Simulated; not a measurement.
Relaxed candidate structures of Sb:

**A**
```xyz
4
Lattice="-3.9891 3.9891 3.9891 3.9891 -3.9891 3.9891 3.9891 3.9891 -3.9891" Properties=species:S:1:pos:R:3 pbc="T T T"
Sb     2.9918     0.9973    -0.9973
Sb     0.9973    -0.9973     2.9918
Sb    -0.9973     2.9918     0.9973
Sb     0.9973     0.9973     0.9973
```

**B**
```cif
data_Sb
_chemical_formula_sum 'Sb1'
_space_group_name_H-M_alt 'P 1'
_space_group_IT_number 1
_cell_length_a 3.33421
_cell_length_b 3.33421
_cell_length_c 3.33421
_cell_angle_alpha 60.000
_cell_angle_beta 60.000
_cell_angle_gamma 60.000
loop_
_space_group_symop_operation_xyz
  'x, y, z'
loop_
_atom_site_label
_atom_site_type_symbol
_atom_site_fract_x
_atom_site_fract_y
_atom_site_fract_z
_atom_site_occupancy
Sb1 Sb 0.00000 0.00000 0.00000 1
```

**C**
```
CELL_PARAMETERS angstrom
      3.37560     0.00000     0.00000
     -1.68780     2.92336     0.00000
      0.00000     0.00000     5.28667
ATOMIC_POSITIONS crystal
  Sb 0.33333 0.66667 0.75000
  Sb 0.66667 0.33333 0.25000
```

**D**
```
CELL_PARAMETERS angstrom
      0.00000     3.43361     3.43361
      3.43361     0.00000     3.43361
      3.43361     3.43361     0.00000
ATOMIC_POSITIONS crystal
  Sb 0.75000 0.75000 0.75000
  Sb 0.50000 0.50000 0.50000
```

**E**
```cif
data_Sb
_chemical_formula_sum 'Sb1'
_space_group_name_H-M_alt 'P 1'
_space_group_IT_number 1
_cell_length_a 3.22986
_cell_length_b 3.22986
_cell_length_c 3.22986
_cell_angle_alpha 109.471
_cell_angle_beta 109.471
_cell_angle_gamma 109.471
loop_
_space_group_symop_operation_xyz
  'x, y, z'
loop_
_atom_site_label
_atom_site_type_symbol
_atom_site_fract_x
_atom_site_fract_y
_atom_site_fract_z
_atom_site_occupancy
Sb1 Sb 0.00000 0.00000 0.00000 1
```

**Question.** Rank these by energy per atom (lowest first), as PBEsol (plane waves to 420 eV, PAW, scalar-relativistic) gives it.

**Answer.** E (reference), C (+0.05 eV/atom), B (+0.09 eV/atom), D (+0.22 eV/atom), A (+0.65 eV/atom)

The lowest structure calculated, Pm-3m, cP1, is not among these; it lies 0.15 eV/atom below the lowest of them. Each run could gain symmetry but not lose that of its start, so entries can be saddle points. Known forms of Sb include space group No. 166. That form is not among the structures calculated here. From databases, or of a type measured for this composition: Fm-3m, cF4, fcc (Cu type); P6₃/mmc, hP2, hcp (Mg type); the others are generated cells (placed on structure types, drawn at random, substituted or restacked) that were not matched to a known phase here. Energies are at zero temperature and pressure, without zero-point motion. Each cell has its own k-point mesh; energy differences are given only to the digits this allows. No spin polarisation in the result.
